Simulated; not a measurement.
SrVHO₂:
```
CELL_PARAMETERS angstrom
     -2.77898     2.77898     3.66080
      2.77898    -2.77898     3.66080
      2.77898     2.77898    -3.66080
ATOMIC_POSITIONS crystal
  Sr 0.75000 0.25000 0.50000
  V  0.00000 0.00000 0.00000
  O  0.25000 0.25000 0.50000
  O  0.25000 0.75000 0.00000
  H  0.25000 0.25000 0.00000
  Sr 0.25000 0.75000 0.50000
  V  0.50000 0.50000 0.00000
  O  0.75000 0.75000 0.50000
  O  0.75000 0.25000 0.00000
  H  0.75000 0.75000 0.00000
```
The run is spin-polarised; directions of the spins, atom by atom: 0 ↑ 0 0 0 0 ↓ 0 0 0.

This is the r²SCAN-relaxed structure.

Task: All from the unnamed program at the r²SCAN level (PAW), unless another level is named. Give the electron effective mass.

Result: 0.50, 0.50, 6.6 mₑ (principal values).

Task: Give the formation energy from the elements (no fitted shifts).

Result: -2.27 eV/atom.

Task: What about the valence-band maximum?

Result: on the Γ–X line, 45 % of the way from Γ.

Task: Next, the conduction-band minimum?

Result: at Γ.

Space group P4/mmm. The start of the workflow was typed in or built on a structure type; neither database checked (COD, Materials Project) lists it. Whether it is the stable phase at ambient conditions was not checked. The cell was relaxed with r²SCAN under the symmetry of its start, as lowered by the spin order; its stability against distortions is not shown here. Spin order of the final state: antiferromagnetic, chosen from 4 collinear starts compared on coarse meshes (ties went to the first, and starts can fall back to one state), not a proven ground state. Other orbital occupations within this spin state were not tried. No Hubbard U is applied. Point labels and valley counts follow the cell and symmetry of the run, lower than the named group. The references are the lowest solids computed at this level, not always the standard phases (solids in place of the gases). Spin–orbit coupling is left out wherever it is not named.

Potentials: the earlier of the program's two PAW sets. The files were generated under PBE; for other functionals the program regenerates the frozen cores, and for LDA and PBEsol the local potential too.

Edges and masses are those of Kohn–Sham bands, whose gap is no quasiparticle gap.
